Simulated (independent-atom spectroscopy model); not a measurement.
Photoelectron survey of Ho₄C₇

Material: Ho₄C₇, density 7.952 g/cm³ (from a DFT-relaxed cell). Simulated survey. Each area is atoms × Dirac-Hartree-Slater cross section × dipole angular factor (unpolarised light) × TPP-2M mean free path, with flat transmission and tabulated elemental binding energies, so there are no chemical shifts. The TPP-2M gap parameter is set to 0, which shortens the paths if the solid is an insulator. Listed are full shells bound by more than 14 eV, with kinetic energy above 150 eV and area above 1 % of the strongest (a doublet is listed only if both partners pass the cuts on binding and kinetic energy, and then whole if its stronger partner passes 1 %); Auger lines and the 2s levels of N, O and F are left out, and shallow levels are bands in real solids.

Input settings:

```yaml
task: "xps"
elements: ["Ho", "C"]
counts: [4, 7]
density: 7.952   # g/cm^3
photon_energy: 1486.7   # eV
source_analyser_angle: 54.7   # deg
valence_electrons: 64
tpp_gap_parameter: 0.0   # eV
```

Conditions: photon energy 1486.7 eV, 54.7° between source and analyser.

Peaks as binding energy (eV) (assignment, relative intensity): 24.1 (Ho 5p3/2, 5.1), 30.8 (Ho 5p1/2, 2.5), 49.3 (Ho 5s, 2.6), 160.0 (Ho 4d, 100.0), 284.2 (C 1s, 13.5), 308.2 (Ho 4p3/2, 32.9), 343.5 (Ho 4p1/2, 14.4), 432.4 (Ho 4s, 11.6).
